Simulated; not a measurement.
WAs4Si2:
```xyz
7
Lattice="3.6234 0.0000 0.0000 -1.8117 3.1380 0.0000 0.0000 0.0000 46.0000" Properties=species:S:1:pos:R:3 pbc="T T F"
As     0.0000     2.0920    18.0408
Si     1.8117     1.0460    19.1519
As     1.8117     1.0460    21.5088
W      0.0000     0.0000    23.0000
As     1.8117     1.0460    24.4912
Si     1.8117     1.0460    26.8481
As     0.0000     2.0920    27.9592
```
The layer is periodic in x and y and isolated along z.

In-plane strain on the PBE-relaxed layer, atoms relaxed; PBE in a plane-wave PAW code. Band edges on the k-mesh, from the upper vacuum level. Strained cells keep their symmetry and size, so buckling under compression is not allowed; words on stability below refer to the unstrained layer.

```tsv
strain x / y (%)	ΔE (meV/atom)	tension xx (N/m)	tension yy (N/m)	thickness (Å)	VBM (eV)	CBM (eV)
-4 / -4	40.4	-10.69	-10.69	10.14	-4.33	-3.77
-2 / -2	9.8	-5.00	-5.00	10.02	-4.48	-3.89
-1 / 0	0.9	-1.89	-0.50	9.94	-4.60	-4.09
0 / 0	0.0	0.00	0.00	9.92	-4.64	-4.16
1 / 0	0.9	1.78	0.51	9.89	-4.69	-4.22
2 / 2	9.2	4.38	4.38	9.82	-4.81	-4.38
4 / 4	35.7	8.19	8.19	9.74	-4.86	-4.57
```

Space group P-6m2 (MA2Z4 (prismatic core, outer Z over the empty site)-type). The layer was typed in or built on a layer type; whether it exists free-standing was not checked. The PBE relaxation kept the symmetry of its start; its stability against distortions is not shown here. No spin polarisation was allowed. Spin–orbit coupling is left out wherever it is not named.

Potentials: the later of the program's two PAW sets.

Edges and masses are those of Kohn–Sham bands, whose gap is no quasiparticle gap.
